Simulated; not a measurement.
Input file for the program:

Input:
```yaml
crystal:
  lattice:
    - [5.2946401684, 0.0, 0.0]
    - [-2.6473200842, 4.5852928897, 0.0]
    - [0.0, 0.0, 4.4231835291]
  atoms:
    - { symbol: Ca, position: [0.0, 0.0, 0.0] }
    - { symbol: Pd, position: [0.3333333333, 0.6666666667, 0.0] }
    - { symbol: Pd, position: [0.6666666667, 0.3333333333, 0.0] }
    - { symbol: Pd, position: [0.5, 0.0, 0.5] }
    - { symbol: Pd, position: [0.5, 0.5, 0.5] }
    - { symbol: Pd, position: [0.0, 0.5, 0.5] }
kpoints:
  mp_grid: { grid: [9, 9, 9] }
  band_path:
    path:
      - [[0.0, 0.0, 0.0], [0.5, 0.0, 0.0], [0.3333333333, 0.3333333333, 0.0], [0.0, 0.0, 0.0], [0.0, 0.0, 0.5], [0.5, 0.0, 0.5], [0.3333333333, 0.3333333333, 0.5], [0.0, 0.0, 0.5]]  # Γ-M-K-Γ-A-L-H-A
      - [[0.5, 0.0, 0.5], [0.5, 0.0, 0.0]]  # L-M
      - [[0.3333333333, 0.3333333333, 0.5], [0.3333333333, 0.3333333333, 0.0]]  # H-K
    npoints: 12
hamiltonian:
  xc: r2scan
  pseudopotentials: { kind: paw }
scf:
  n_extra_bands: 12
  convergence: { dr2_threshold: 0.0000000001 }
  occupations: { method: gaussian, width: 0.1 }
checkpoint: { write: metal.run }
output:
  forces: true
  stress: true
  eigenvalues: true
  cutoff_correction: 700 eV
  dos:
    e_range: [-15.0, 12.0]
    de: 0.05
    nscf_kmesh: { grid: [14, 14, 14] }
    projected: { site_lists: { cell: [Ca, Pd] } }
```

Output (shortened):

```
Pseudopotential: Ca, paw, valence charge 10
Pseudopotential: Pd, paw, valence charge 18
Functional definition: r2SCAN
Crystal: 6 atoms, lattice volume = 107.384 Å³
Basis set: ecut = 500 eV, 2765 PW (Γ), exchange–correlation on 160×160×144 points (64 copies of the dense FFT grid, shifted against one another)
Bands: 62, of which v1, the nominal top of the filled ones, is band 50 counted from 1 (49 counted from 0)
Symmetry: 24 space group operations
Space group: P6/mmm (ITA 191), of the structure as read, at distance tolerance 4.8e-5 Å
k-points: 60 of 729
SCF iter   1: F=—  HF=-36752.647972 eV  |F-HF|=—  |Δ(HF+E_count)|=         —  Δρ=2.15e-2  dr2=5.69e-1  dr2_τ=7.13e-2  ethr=1.77e-3  ⟨swp⟩=7.0  Hψ=15440  notcnv=0  defer=97
preconditioner: auto → LDOS
SCF iter   2: F=—  HF=-36752.911057 eV  |F-HF|=—  |Δ(HF+E_count)|=   2.63e-1  Δρ=3.03e-2  dr2=1.17e0  dr2_τ=7.11e-2  ethr=5.69e-4  ⟨swp⟩=2.9  Hψ=6714  notcnv=0  defer=188
SCF iter   3: F=—  HF=-36752.681638 eV  |F-HF|=—  |Δ(HF+E_count)|=   2.29e-1  Δρ=6.60e-3  dr2=4.72e-2  dr2_τ=1.54e-3  ethr=5.69e-4  ⟨swp⟩=2.0  Hψ=5567  notcnv=0  defer=188
SCF iter   4: F=—  HF=-36752.674535 eV  |F-HF|=—  |Δ(HF+E_count)|=   7.10e-3  Δρ=4.91e-4  dr2=5.24e-4  dr2_τ=1.94e-5  ethr=4.72e-5  ⟨swp⟩=2.2  Hψ=6015  notcnv=0  defer=188
SCF iter   5: F=—  HF=-36752.674523 eV  |F-HF|=—  |Δ(HF+E_count)|=   1.22e-5  Δρ=2.75e-4  dr2=1.13e-4  dr2_τ=2.27e-6  ethr=5.24e-7  ⟨swp⟩=2.4  Hψ=5542  notcnv=0  defer=188
SCF iter   6: F=—  HF=-36752.674516 eV  |F-HF|=—  |Δ(HF+E_count)|=   6.61e-6  Δρ=7.97e-5  dr2=9.43e-6  dr2_τ=7.46e-7  ethr=1.13e-7  ⟨swp⟩=2.4  Hψ=5115  notcnv=0  defer=188
SCF iter   7: F=—  HF=-36752.674514 eV  |F-HF|=—  |Δ(HF+E_count)|=   2.04e-6  Δρ=3.28e-5  dr2=1.35e-6  dr2_τ=3.78e-8  ethr=9.43e-9  ⟨swp⟩=1.3  Hψ=3585  notcnv=0  defer=188
SCF iter   8: F=—  HF=-36752.674516 eV  |F-HF|=—  |Δ(HF+E_count)|=   1.32e-6  Δρ=4.30e-6  dr2=1.14e-8  dr2_τ=2.60e-9  ethr=1.35e-9  ⟨swp⟩=2.0  Hψ=4792  notcnv=0  defer=188
SCF iter  10: F=-36752.674516 eV  HF=-36752.674516 eV  |F-HF|=7.28e-12  |Δ(HF+E_count)|=  6.55e-11  Δρ=1.39e-7  dr2=1.53e-11  dr2_τ=2.24e-12  ethr=1.00e-12  ⟨swp⟩=9.1  Hψ=17023  notcnv=0
SCF 1 converged in 10 iterations: F = -36752.674516 eV  dr2 = 1.53e-11
NSCF: frozen V_eff on 111 k-points
NSCF: frozen V_eff on 192 k-points
SCF converged after 10 iterations
Free energy (F): -36752.674516 eV
Harris-Foulkes:  -36752.674516 eV  (|F-HF|=7.28e-12)
Internal energy: -36752.648197 eV  (E = F + TS)
E sigma→0 (E₀):  -36752.661356 eV
Entropy (-TS):   -0.026319 eV (-4.387 meV/atom)
Estimated correction to a cutoff of 700 eV: -0.026906 eV
Fermi energy:    15.246075 eV
--- Per-component energies (eV) ---
  E_band       = -1237.011623
  E_kinetic    = 2859.212369
  E_local      = -12424.873334  (includes V_loc(G=0)·N_el)
  E_nonlocal   = 1149.364869
  E_hartree    = 5121.281319
  E_xc         = -939.208571
  E_vxc        = -1359.625427  (∫ρ·V_xc dr)
  E_paw        = -19725.037656  (= ΣΔE_a)
  E_vpaw       = -1802.243615  (= ΣTr[D̂ρ^β])
  E_aug_tail   = 0.000548  (compensation charges beyond the density's cutoff)
  E_vtau       = 98.589987  (kinetic-family band-sum trace: ∫τ·v_τ [+ j·A + Jᵃ·Aᵃ] dr)
  E_ewald      = -12790.906642
  E_core_change = -2.481098  (= ΣΔE_core)
  E_smearing   = -0.026319  (= −TS)
  E_closure    =  0.000000  (closes the sum)
  Σ components = -36752.674516   (vs F -36752.674516, Δ=0.00e0)
  [band-id]    e_kinetic+e_local+e_nonlocal+2·e_hartree+e_vxc+e_vpaw+e_augmentation_tail+e_vtau = -1237.011967   (vs E_band -1237.011623, Δ=-3.43e-4)
--- Forces (eV/Å), atoms counted from 1 ---
  atom   1  Ca     0.00000000     0.00000000     0.00000000
  atom   2  Pd     0.00000000     0.00000000     0.00000000
  atom   3  Pd     0.00000000     0.00000000     0.00000000
  atom   4  Pd     0.00000000     0.00000000     0.00000000
  atom   5  Pd     0.00000000     0.00000000     0.00000000
  atom   6  Pd     0.00000000     0.00000000     0.00000000
  max |Σ_I F_I| component: 9.25e-18 eV/Å
--- Stress (GPa, compression-positive) ---
        0.013806       0.000000       0.000000
        0.000000       0.013806       0.000000
        0.000000       0.000000       0.010814
  P = ⅓ Tr σ = 0.0128 GPa (0.128 kbar)
--- Band table (eV; the first three rows and the last of 60) ---
  k-point 0: bands = ["-71.2842", "-71.2306", "-71.2306", "-71.0203", "-71.0179", "-36.5545", "-36.3629", "-36.2461", "-36.2461", "-36.1270", "-36.1270", "-36.0681", "-35.9896", "-35.9896", "-35.9026", "-35.8912", "-35.8912", "-35.8888", "-35.8288", …
  k-point 1: bands = ["-71.2837", "-71.2306", "-71.2306", "-71.0208", "-71.0179", "-36.5623", "-36.3496", "-36.2448", "-36.2448", "-36.1350", "-36.1350", "-36.0598", "-35.9894", "-35.9894", "-35.9027", "-35.9026", "-35.8830", "-35.8830", "-35.8303", …
  k-point 2: bands = ["-71.2825", "-71.2306", "-71.2306", "-71.0221", "-71.0179", "-36.5812", "-36.3115", "-36.2415", "-36.2415", "-36.1533", "-36.1533", "-36.0400", "-35.9889", "-35.9889", "-35.9423", "-35.9026", "-35.8643", "-35.8643", "-35.8343", …
  k-point 59: bands = ["-71.2554", "-71.2554", "-71.2306", "-71.0212", "-71.0212", "-36.4131", "-36.4131", "-36.1834", "-36.1825", "-36.1825", "-36.1553", "-36.0695", "-36.0273", "-36.0273", "-35.9703", "-35.9703", "-35.8395", "-35.8395", "-35.8384", …
```

Cost: about 120 core-seconds (a rough figure) on shared cores.

The workflow started from a Materials Project entry (that database holds measured and hypothetical structures alike); the Crystallography Open Database files this formula in space group No. 191, but the cells were not matched. Its standing as an ambient phase is unchecked. The cell was relaxed with r²SCAN under the symmetry of its start; whether a distortion lowers the energy is not shown. No spin polarisation was allowed. Scalar-relativistic: spin–orbit coupling is off unless named, which matters more the heavier the elements.

Potentials: the later of the program's two PAW sets.

The program is a plane-wave DFT code.
